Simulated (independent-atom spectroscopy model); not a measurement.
X-ray reflectivity of NbN / Ga₂O₃ / CoSi₂ / SnO₂ / GaN

Calculated: specular X-ray reflectivity by Parratt recursion with Névot-Croce roughness and Henke factors; no beam divergence or background; θ is the grazing angle of incidence, not 2θ. Photon energy 6930.3 eV; layers from the top.

| layer | density (g/cm³) | thickness (nm) | roughness of its top (nm) |
| --- | --- | --- | --- |
| NbN | 7.46 | 18.1 | 0.8 |
| Ga₂O₃ | 5.44 | 31.3 | 0.44 |
| CoSi₂ | 4.91 | 12.2 | 0.85 |
| SnO₂ | 6.86 | 25.5 | 0.82 |
| GaN | 6.15 | substrate | 0.28 |

| θ (°) | log₁₀ R |
| --- | --- |
| 0.06 | -0.01 |
| 0.07 | -0.01 |
| 0.08 | -0.01 |
| 0.09 | -0.01 |
| 0.1 | -0.01 |
| 0.11 | -0.02 |
| 0.12 | -0.02 |
| 0.13 | -0.02 |
| 0.14 | -0.02 |
| 0.15 | -0.02 |
| 0.16 | -0.02 |
| 0.17 | -0.03 |
| 0.18 | -0.03 |
| 0.19 | -0.03 |
| 0.2 | -0.03 |
| 0.21 | -0.03 |
| 0.22 | -0.04 |
| 0.23 | -0.04 |
| 0.24 | -0.04 |
| 0.25 | -0.04 |
| 0.26 | -0.05 |
| 0.27 | -0.05 |
| 0.28 | -0.05 |
| 0.29 | -0.05 |
| 0.3 | -0.06 |
| 0.31 | -0.06 |
| 0.32 | -0.07 |
| 0.33 | -0.07 |
| 0.34 | -0.08 |
| 0.35 | -0.08 |
| 0.36 | -0.09 |
| 0.37 | -0.10 |
| 0.38 | -0.12 |
| 0.39 | -0.13 |
| 0.4 | -0.17 |
| 0.41 | -0.18 |
| 0.42 | -0.19 |
| 0.43 | -0.25 |
| 0.44 | -0.35 |
| 0.45 | -0.41 |
| 0.46 | -0.46 |
| 0.47 | -0.54 |
| 0.48 | -0.70 |
| 0.49 | -0.98 |
| 0.5 | -1.20 |
| 0.51 | -1.18 |
| 0.52 | -1.21 |
| 0.53 | -1.42 |
| 0.54 | -1.58 |
| 0.55 | -1.45 |
| 0.56 | -1.31 |
| 0.57 | -1.28 |
| 0.58 | -1.30 |
| 0.59 | -1.35 |
| 0.6 | -1.42 |
| 0.61 | -1.48 |
| 0.62 | -1.47 |
| 0.63 | -1.44 |
| 0.64 | -1.46 |
| 0.65 | -1.58 |

The reflectivity stays below one half from 0.44° on. Away from its ends the grid shows 3 minima deeper than 0.02 in log₁₀ R, and log₁₀ R is -1.6 at 0.65°.
